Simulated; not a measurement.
Si:
Space group I4₁/amd, origin choice 1 (No. 141); a = 4.7649 Å, b = 4.7649 Å, c = 2.6104 Å, α = 90.00°, β = 90.00°, γ = 90.00°

```tsv
atom	site	symmetry	x	y	z
Si	4b	-4m2	0.0000	0.0000	0.5000
```
(The calculation used a cell of 2 atoms; values per cell refer to that cell.)

Relaxed with LDA.

**Question.** Decompose the optical modes at the zone centre into irreducible representations, and say which are infrared and Raman allowed.

**Answer.** Point group 4/mmm: Γ_opt = B1g + Eg. Infrared: none. Raman: B1g, Eg.

**Question.** Assign frequencies (DFPT, DFT-LDA with PAW potentials).

**Answer.** B1g 126, Eg 330 cm⁻¹.

Subscripts of B labels follow the axes of the standard setting.

Space group I4_1/amd (β-Sn type). This is a known high-pressure phase of the composition, computed here at zero pressure and temperature. The LDA relaxation kept the symmetry of its start; of distortions, only those at the zone centre were tested. As this level gives no gap, phonon frequencies hold no LO–TO term and depend on the k-mesh and smearing (Fermi–Dirac, 0.1 eV here).

Potentials: the later of the program's two PAW sets.
